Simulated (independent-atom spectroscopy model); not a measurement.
X-ray reflectivity of MgO / MoSe₂ / WO₃ / GaAs

Simulated: specular X-ray reflectivity by Parratt recursion with Névot-Croce roughness and Henke factors; no beam divergence or background; θ is the grazing angle of incidence, not 2θ. Photon energy 10000 eV; layers from the top.

```tsv
layer	density (g/cm³)	thickness (nm)	roughness of its top (nm)
MgO	3.37	20.3	0.18
MoSe₂	6.01	8.62	0.31
WO₃	6.38	1.68	0.56
GaAs	5.32	substrate	0.41
```

| θ (°) | log₁₀ R |
| --- | --- |
| 0.08 | 0.00 |
| 0.11 | 0.00 |
| 0.14 | -0.01 |
| 0.17 | -0.01 |
| 0.2 | -0.01 |
| 0.23 | -0.07 |
| 0.26 | -0.62 |
| 0.29 | -0.69 |
| 0.32 | -1.57 |
| 0.35 | -2.25 |
| 0.38 | -1.68 |
| 0.41 | -1.86 |
| 0.44 | -2.21 |
| 0.47 | -2.60 |
| 0.5 | -3.21 |
| 0.53 | -2.70 |
| 0.56 | -2.39 |
| 0.59 | -2.50 |
| 0.62 | -3.07 |
| 0.65 | -3.95 |
| 0.68 | -3.13 |
| 0.71 | -2.97 |
| 0.74 | -3.07 |
| 0.77 | -3.30 |
| 0.8 | -3.67 |
| 0.83 | -4.08 |
| 0.86 | -3.61 |
| 0.89 | -3.33 |
| 0.92 | -3.38 |
| 0.95 | -3.78 |
| 0.98 | -4.52 |
| 1.01 | -4.06 |
| 1.04 | -3.77 |
| 1.07 | -3.75 |
| 1.1 | -3.88 |
| 1.13 | -4.18 |
| 1.16 | -4.68 |
| 1.19 | -4.39 |
| 1.22 | -4.02 |
| 1.25 | -3.96 |
| 1.28 | -4.20 |
| 1.31 | -4.73 |
| 1.34 | -4.82 |
| 1.37 | -4.46 |
| 1.4 | -4.31 |
| 1.43 | -4.33 |
| 1.46 | -4.50 |
| 1.49 | -4.92 |
| 1.52 | -5.13 |
| 1.55 | -4.65 |
| 1.58 | -4.45 |
| 1.61 | -4.54 |
| 1.64 | -4.90 |
| 1.67 | -5.29 |
| 1.7 | -5.06 |
| 1.73 | -4.84 |
| 1.76 | -4.77 |
| 1.79 | -4.82 |
| 1.82 | -5.06 |
| 1.85 | -5.50 |

The reflectivity stays below one half from 0.26° on. Away from its ends the grid shows 9 minima deeper than 0.02 in log₁₀ R, and log₁₀ R is -5.5 at 1.85°. Above the critical angle this step would barely resolve the fastest fringes.
